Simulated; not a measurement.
SiO$_{2}$:
Space group Pbcn (No. 60); a = 4.081 Å, b = 5.041 Å, c = 4.496 Å, α = 90.00°, β = 90.00°, γ = 90.00°

```
atom  site  symmetry       x       y       z
----  ----  --------  ------  ------  ------
Si      4c       .2.  0.0000  0.1521  0.2500
O       8d         1  0.2684  0.3828  0.0802
```

Relaxed with PBEsol.

Problem. Decompose the optical modes at the zone centre into irreducible representations, and say which are infrared and Raman allowed.

Solution. Point group mmm: Γ_opt = 4Ag + 4Au + 5B1g + 4B1u + 4B2g + 3B2u + 5B3g + 4B3u. Infrared: B1u, B2u, B3u. Raman: Ag, B1g, B2g, B3g.

Problem. Assign frequencies (DFPT, PBEsol (plane waves, PAW); without the LO–TO term).

Solution. B3g 343, B1u 364, Ag 366, B3g 388, B1g 389, B3u 435, B3u 446, B2u 479, B1g 481, Au 483, Ag 491, B1u 498, B1g 512, B2g 531, Au 535, Ag 551, B3g 596, B1u 609, B2g 624, B1g 634, B3u 641, B2u 661, Au 677, B2g 713, B3u 715, B3g 733, B1u 741, Ag 775, Au 778, B2u 781, B3g 834, B1g 860, B2g 903 cm⁻¹.

Subscripts of B labels follow the axes of the standard setting.

The workflow started from a Materials Project entry (that database holds measured and hypothetical structures alike); the Crystallography Open Database copy checked does not list it. It is not the phase usual at ambient conditions (space group No. 92, 152, 154). The cell was relaxed with PBEsol under the symmetry of its start; phonons on a q-mesh show no instability.

Potentials: the earlier of the program's two PAW sets. The files were generated under PBE; for other functionals the program regenerates the frozen cores, and for LDA and PBEsol the local potential too.
